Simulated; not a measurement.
Input file:

```yaml
crystal:
  lattice:
    - [0.0, 2.7969896307, 2.7969896307]
    - [2.7969896307, 0.0, 2.7969896307]
    - [2.7969896307, 2.7969896307, 0.0]
  atoms:
    - { symbol: Mn, position: [0.75, 0.75, 0.75], spin: 1.1 }
    - { symbol: Mn, position: [0.25, 0.25, 0.25], spin: 1.1 }
    - { symbol: Mn, position: [0.0, 0.0, 0.0], spin: 0.94 }
    - { symbol: Al, position: [0.5, 0.5, 0.5] }
basis:
  ecutwfc: 420
kpoints:
  mp_grid: { grid: [12, 12, 12] }
hamiltonian:
  xc: pbe
scf:
  occupations: { method: gaussian, width: 0.1 }
output:
  forces: true
  stress: true
  eigenvalues: true
  populations: true
magnetization:
  spin_polarized: true
```

Run as
```bash
dft run input.yaml --threads 1 --pin off --max-ram 2560MiB --backend cpu --events-out ev --progress --plain --runs-dir out
```

The calculation used an electronic-structure code, DFT PBE, scalar-relativistic, plane waves, PAW.

Part of what the program printed, abridged (final results; tables in files aren't shown):

```
SCF 3 converged in 2 iterations: F = -12234.267129 eV  dr2 = 1.02e-9
WARN: the starting moments were not kept: 2 of 3 ended reversed and 1 kept their direction, counting a site from 0.1 of the cell's largest site moment. The largest reversed, site 1 (counted from 0, in the order of the report's site_moments_mub), started with +1.1 μB and closes at -9.5e-1 μB in its sphere. The net magnetisation is 4.2e-3 μB in size, at most 0.1 of the 3.14 μB that the starting moments add up to as vectors. The SCF closed on another magnetic arrangement than the starting moments describe; that does not show which of the two is lower. This SCF took its magnetisation from a saved state (the deck's checkpoint.read, a session's seed or a resume), or from the single point or search ...
SCF converged after 2 iterations
Magnetization: 0.0043 μB (24.0021 up, 23.9979 down)
Absolute magnetization: 4.1679 μB (∫|ρ↑−ρ↓|, with the PAW one-centre terms)
Spin contamination: 1.5163 ħ² per cell (⟨S²⟩ above its minimum at these occupations)
Per-site moments (μB) at R_I (Å): [(-0.95466220, 0.99918393), (-0.95466220, 0.99918393), (1.95275472, 0.99918393), (-0.00471778, 0.99918393)]
Free energy (F): -12234.267129 eV
Harris-Foulkes:  -12234.267129 eV  (|F-HF|=9.17e-10)
Internal energy: -12234.241956 eV  (E = F + TS)
E sigma→0 (E₀):  -12234.254543 eV
Entropy (-TS):   -0.025174 eV (-6.293 meV/atom)
Fermi energy:    18.047581 eV
--- Per-component energies (eV) ---
  E_band       = -537.697736
  E_kinetic    = 955.505022
  E_local      = -5660.383269  (includes V_loc(G=0)·N_el)
  E_nonlocal   = 726.082733
  E_hartree    = 2403.885111
  E_xc         = -389.536544
  E_vxc        = -477.231267  (∫ρ·V_xc dr)
  E_paw        = -4361.397930  (= ΣΔE_a)
  E_vpaw       = -889.442387  (= ΣTr[D̂ρ^β])
  E_aug_tail   = -0.000029  (compensation charges beyond the density's cutoff)
  E_ewald      = -5908.397051
  E_smearing   = -0.025174  (= −TS)
--- Forces (eV/Å), atoms counted from 1 ---
  atom   1  Mn     0.00000000     0.00000000     0.00000000
  atom   2  Mn     0.00000000     0.00000000     0.00000000
  atom   3  Mn     0.00000000     0.00000000     0.00000000
  atom   4  Al     0.00000000     0.00000000     0.00000000
--- Stress (GPa, compression-positive) ---
       18.121038       0.000000       0.000000
        0.000000      18.121038       0.000000
        0.000000       0.000000      18.121038
  P = ⅓ Tr σ = 18.1210 GPa (181.210 kbar)
--- Band table (eV; the first three rows and the last of 144) ---
  k-point 0 ↑: bands = ["-62.4612", "-60.4169", "-60.3849", "-31.2167", "-31.2167", "-31.2167", "-29.2568", "-29.2568", "-29.2568", "-29.1327", "-29.1327", "-29.1327", "8.1714", "13.9769", "13.9769", "15.0055", "15.0055", "15.0055", "15.3854", "15.3854", "15.3854", "18.0680", "18.0680", "19.0196", "19.0196", "19.0196", "19.4844", "19.4844", "24.7133", "24.7133", "24.7133"]
  k-point 1 ↑: bands = ["-62.4610", "-60.4165", "-60.3855", "-31.2172", "-31.2172", "-31.2168", "-29.2545", "-29.2545", "-29.2531", "-29.1370", "-29.1346", "-29.1346", "8.2798", "13.9692", "13.9692", "14.9184", "15.0882", "15.0882", "15.3718", "15.3873", "15.3873", "18.0561", "18.0561", "18.9045", "18.9288", "18.9288", "19.4796", "19.4796", "23.7975", "24.5436", "24.5436"]
  k-point 2 ↑: bands = ["-62.4604", "-60.4153", "-60.3873", "-31.2187", "-31.2187", "-31.2170", "-29.2478", "-29.2478", "-29.2429", "-29.1484", "-29.1399", "-29.1399", "8.6000", "13.9650", "13.9650", "14.6938", "15.2445", "15.2445", "15.2757", "15.4574", "15.4574", "18.0187", "18.0187", "18.6445", "18.7108", "18.7108", "19.4292", "19.4292", "22.4255", "24.3010", "24.3010"]
  k-point 71 ↓: bands = ["-61.4352", "-61.4352", "-60.2508", "-30.3392", "-30.2858", "-30.2446", "-30.2446", "-30.1478", "-30.1476", "-29.0150", "-29.0150", "-28.9890", "11.7426", "13.3111", "13.3111", "14.2418", "15.5337", "15.9158", "15.9158", "16.0126", "16.4018", "16.4018", "17.2007", "17.2127", "18.8984", "18.8984", "19.2007", "19.3175", "19.5271", "19.5271", "19.6243"]
--- Löwdin populations: 4 sites ---
  site symbol q [e]    m [muB]
     0     Mn     14.6839    -1.0528
     1     Mn     14.6839    -1.0528
     2     Mn     14.4859     2.1098
     3     Al      3.6768     0.0032
  spilling = 0.009779 (of n_electrons = 48.000000)
```

The run converged.

Time: 3.6 min on 1 thread of Intel(R) Xeon(R) Processor @ 2.50GHz (Skylake/Cascade Lake), with other jobs on the host, peak memory 0.83 GiB.

